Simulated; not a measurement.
With plane-wave PAW LDA, FeP4 in the orthorhombic phase (C222_1; Fe on 4b, P on 8c, P on 8c) relaxes to a = 4.937 Å, b = 10.050 Å, c = 5.437 Å. Fe has 6 nearest neighbours from 2.13 Å (octahedral). Against the elements it lies at -0.54 eV/atom, with no fitted shifts.

The Kohn–Sham gap is 0.82 eV (indirect). Electrons at the band edge weigh 0.35, 0.70, 1.2 mₑ (principal values). The hole mass is 0.38, 0.70, 0.97 mₑ (principal values).

An equation-of-state fit gives a bulk modulus of 164 GPa. Born charges are Fe -6.81, P +1.26 to +2.14 e. The phonon dispersion is stable (no imaginary branch). Without the LO–TO term the highest mode at Γ lies at 528 cm⁻¹.

The workflow started from a Materials Project entry (that database holds measured and hypothetical structures alike); the Crystallography Open Database files this formula in space group No. 20, but the cells were not matched. Its standing as an ambient phase is unchecked. Symmetry was held in the LDA relaxation. No spin polarisation was allowed. The references are the lowest solids computed at this level, not always the standard phases.

Potentials: the later of the program's two PAW sets.
